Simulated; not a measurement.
Crystals of one structure type (Cu3Au type) and one family of elements, relaxed and computed with plane-wave PAW PBEsol.

```json
[
 {"crystal": "HfRh3", "V (Å³/atom)": "14.77", "K_Hill (GPa)": "245"},
 {"crystal": "ZrRh3", "V (Å³/atom)": "14.88", "K_Hill (GPa)": "?"},
 {"crystal": "HfIr3", "V (Å³/atom)": "15.10", "K_Hill (GPa)": "306"},
 {"crystal": "ZrIr3", "V (Å³/atom)": "15.21", "K_Hill (GPa)": "297"}
]
```

Question: Fit a straight line to ln K against ln V and predict the withheld value.

Answer: Least squares on the 3 shown rows: ln K = 7.38 × ln V + (-14.358), with a scatter of 4 %. For ZrRh3 this gives 262. The run itself gave 238, outside the scatter. The positive slope is no effect of volume: it comes from mixing Rh compounds with the stiffer Ir compounds. With Rh or Ir held fixed, going from Hf to Zr gives a slightly larger and softer crystal, so the line fails for ZrRh3.

Standing as an ambient phase not checked: HfRh3, Cu3Au type; ZrRh3, Cu3Au type; HfIr3, Cu3Au type; ZrIr3, Cu3Au type. All cells were relaxed under the symmetry of their starts (and spin orders); stability against distortions was not tested throughout. Rows with no word on spin ran without spin polarisation. Scalar-relativistic: spin–orbit coupling is off unless named, which matters more the heavier the elements.

Potentials: the later of the program's two PAW sets.
